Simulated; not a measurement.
Nb2F2N:
```yaml
crystal:
  lattice:
    - [2.91481, 0.00000, 0.00000]
    - [-1.45740, 2.52430, 0.00000]
    - [0.00000, 0.00000, 38.00000]
  atoms:
    - { symbol: F, position: [0.33333, 0.66667, 0.42392] }
    - { symbol: Nb, position: [0.66667, 0.33333, 0.46309] }
    - { symbol: N, position: [0.00000, 0.00000, 0.50000] }
    - { symbol: Nb, position: [0.33333, 0.66667, 0.53691] }
    - { symbol: F, position: [0.66667, 0.33333, 0.57608] }
```
Free-standing layer in the xy plane with vacuum along z and no interaction between images.

Relaxed with PBE.

### Question
Decompose the optical modes at Γ and say which are infrared and Raman allowed.

### Answer
Point group -3m: 2A1g + 2A2u + 2Eg + 2Eu. Infrared: A2u, Eu. Raman: A1g, Eg.

### Question
Assign frequencies (DFPT, the unnamed program at the PBE level (PAW)).

### Answer
Eg 119, A1g 192, Eu 225, Eg 244, Eu 441, A2u 474, A1g 483, A2u 577 cm⁻¹.

Space group P-3m1 (M2XT2 MXene (fcc sites)-type). The layer was typed in or built on a layer type; whether it exists free-standing was not checked. The PBE relaxation kept the symmetry of its start; its stability against distortions is not shown here. The workflow began spin-polarised and lost its moments. As this level gives no gap, phonon frequencies hold no LO–TO term and depend on the k-mesh and smearing (Fermi–Dirac, 0.1 eV here).

Potentials: the later of the program's two PAW sets.
